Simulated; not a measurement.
GaN:
```
CELL_PARAMETERS angstrom
      3.18312     0.00000     0.00000
     -1.59156     2.75666     0.00000
      0.00000     0.00000     5.18369
ATOMIC_POSITIONS crystal
  Ga 0.66667 0.33333 0.00099
  Ga 0.33333 0.66667 0.50099
  N  0.66667 0.33333 0.62421
  N  0.33333 0.66667 0.12421
```

Relaxed with r²SCAN.

### Question
Give charges and volumes of the independent atoms from Bader basins, r²SCAN in a plane-wave PAW code.

### Answer


| atom | Bader charge (e) | Bader volume (Å³) |
|---|---|---|
| Ga1 | +1.66 | 9.2 |
| N3 | -1.66 | 13.5 |

Space group P6_3mc (wurtzite). The cell was relaxed with r²SCAN under the symmetry of its start; phonons on a q-mesh show no instability.

Potentials: the later of the program's two PAW sets.
